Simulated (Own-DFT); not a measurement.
# Which arrangement is lower? C16Si16, 32 atoms

These are calculations, not measurements. They come from Own-DFT, an in-house plane-wave density functional program, since retired, whose code no person has reviewed. Each row is one single-point run on a periodic cell that was not relaxed, without spin or spin-orbit coupling.

Settings of every run: PBE; PseudoDojo norm-conserving scalar-relativistic files; cutoff 42 hartree; 5 x 5 x 3 k mesh centred on Gamma; Fermi-Dirac smearing of 0.1 eV.

Known limits: forces on such cells passed a denser k mesh, each cell not checked; stress not checked against mesh or cutoff.

All cells hold the same atoms in the same cell, with vectors in Å (6.165, 0.000, 0.000); (-3.083, 5.339, 0.000); (0.000, 0.000, 10.068). Every atom was moved at random from its ideal site; u is the rms move along one axis. E is the free energy of the cell above the lowest run. The arrangements:

- A: 2H SiC
- B: 4H SiC

```
arrangement   u (Å)  E (eV)  P (GPa)
          A  0.0265   0.016     3.63
          A  0.0266   0.000     3.64
          A  0.0327   0.391     3.85
          A  0.0546   2.704     5.66
          A  0.0547   2.403     5.30
          A  0.0587   3.710     6.53
          B  0.0289   0.157     3.74
          B  0.0305   0.067     3.68
          B  0.0306   0.224     3.78
          B  0.0605   3.956     6.35
          B  0.0606   3.592     6.26
          B  0.0625   4.121     6.56
```

Question: once the cost of the random moves is taken out, how do the arrangements rank?

## Worked answer

Fit E = a + b u², with one b for all and one a for each arrangement, and with residuals divided by u², since the noise grows with the moves. Then b = 1247 eV/Å², the scatter at u = 0.04 Å is 0.15 eV, and against A:

- B: -0.07 ± 0.06 eV (not told apart from A)

These are energies of unrelaxed cells. Relaxing the atoms lowers the strained arrangements most, so the gaps would shrink and small ones could change sign.
